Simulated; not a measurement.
La2S3O12:
```xyz
34
Lattice="4.8404 2.7946 8.2216 -4.8404 2.7946 8.2216 0.0000 -5.5893 8.2216" Properties=species:S:1:pos:R:3 pbc="T T T"
La     0.0000     0.0000     8.8470
La     0.0000     0.0000    15.8178
La     0.0000     0.0000     3.4854
La     0.0000     0.0000    21.1794
S     -2.1207     2.7946    14.3878
S      2.1207    -2.7946    10.2770
S     -1.3599    -3.2339    14.3878
S      1.3599     3.2339    10.2770
S      3.4806     0.4393    14.3878
S     -3.4806    -0.4393    10.2770
O      1.8746     0.1993     7.3579
O     -1.8746    -0.1993    17.3069
O     -1.1099     1.5238     7.3579
O      1.1099    -1.5238    17.3069
O     -0.7647    -1.7231     7.3579
O      0.7647     1.7231    17.3069
O     -0.7647    -3.8662    13.1961
O      0.7647     3.8662    11.4687
O     -2.9659     2.5953    13.1961
O      2.9659    -2.5953    11.4687
O      3.7305     1.2709    13.1961
O     -3.7305    -1.2709    11.4687
O      1.2666    -1.6060    10.0872
O     -1.2666     1.6060    14.5775
O      0.7575     1.8999    10.0872
O     -0.7575    -1.8999    14.5775
O     -2.0241    -0.2939    10.0872
O      2.0241     0.2939    14.5775
O      2.8163     3.0886    10.4667
O     -2.8163    -3.0886    14.1980
O      1.2666    -3.9833    10.4667
O     -1.2666     3.9833    14.1980
O     -4.0829     0.8947    10.4667
O      4.0829    -0.8947    14.1980
```

Relaxed with r²SCAN. Special points in fractions of this cell's reciprocal vectors: Γ (0.000, 0.000, 0.000); T (0.500, 0.500, 0.500); H2 (0.756, 0.244, 0.500); H0 (0.500, -0.244, 0.244); L (0.500, 0.000, 0.000); S0 (0.372, -0.372, 0.000); S2 (0.628, 0.000, 0.372); F (0.500, 0.000, 0.500).

List the band energies nearest the valence-band maximum at these points for the unnamed program at the r²SCAN level (PAW).

In eV from the valence-band maximum; about four levels below and three above (degenerate sets whole), none deeper than 8.9 eV; points with the same levels are listed once.

```
k                                 below                above
--  -----------------------------------  -------------------
Γ         -0.14 -0.14 -0.02 -0.02 -0.02  5.49 5.50 5.51 5.51
T   -0.12 -0.12 -0.12 -0.12 -0.09 -0.09  5.50 5.50 5.51 5.51
H2              -0.11 -0.11 -0.05 -0.05  5.50 5.50 5.51 5.51
S0              -0.12 -0.10 -0.09 -0.03  5.50 5.50 5.51 5.51
F                -0.17 -0.10 -0.09 0.00  5.49 5.50 5.50 5.51
```

Space group R-3c. The first step of the workflow began from a Materials Project structure, measured or hypothetical; the Crystallography Open Database copy checked does not list it. Its standing as an ambient phase is unchecked. The cell was relaxed with r²SCAN under the symmetry of its start; its stability against distortions is not shown here. Spin–orbit coupling is left out wherever it is not named.

Potentials: the later of the program's two PAW sets.
